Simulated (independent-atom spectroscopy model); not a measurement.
# Microprobe k-ratios of Na₂Ga₂GeS₆

Material: Na₂Ga₂GeS₆, density 2.789 g/cm³ (from a DFT-relaxed cell). Simulated microprobe data: single-scattering Monte Carlo (8000 tracks, Dirac elastic cross sections, Joy-Luo stopping), k-ratios against notional pure-element standards, absorption on the way out, no fluorescence or Coster-Kronig feeding. H to Be give no line.

Beam 15 keV at normal incidence, take-off angle 52.5°.

```tsv
line	mass share (%)	k-ratio	k / mass fraction	escaping fraction	mean depth (nm)
Na Kα	10.2	0.0880	0.86	0.69	660
Ga Lα	31.0	0.245	0.79	0.64	660
Ge Lα	16.1	0.0958	0.59	0.50	660
S Kα	42.7	0.390	0.91	0.80	610
```

Run: 0.73 s of CPU time on 1 thread of Intel(R) Xeon(R) Processor @ 2.60GHz (shared host), peak memory 0.87 GiB. The time includes the standards where they had not yet been cached.
